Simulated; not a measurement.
Here is the system:

MgO:
```xyz
2
Lattice="2.6334 0.0000 0.0000 0.0000 2.6334 0.0000 0.0000 0.0000 2.6334" Properties=species:S:1:pos:R:3 pbc="T T T"
Mg     0.0000     0.0000     0.0000
O      1.3167     1.3167     1.3167
```

This is the PBEsol-relaxed structure.

Q: All from the unnamed program at the PBEsol level (PAW), unless another level is named. Give the Born charges (a third of the trace).

A: Mg +2.14, O -2.14 e.

Q: What about the electronic dielectric constant ε∞ (DFPT)?

A: 3.78.

Q: Predict the static dielectric constant ε0 (ions relaxed, cell fixed).

A: 84.5.

Space group Pm-3m (CsCl type). This is a known high-pressure phase of the composition, computed here at zero pressure and temperature. The PBEsol relaxation kept the symmetry of its start. At this level the phase is dynamically unstable (imaginary phonons).

Potentials: the later of the program's two PAW sets.
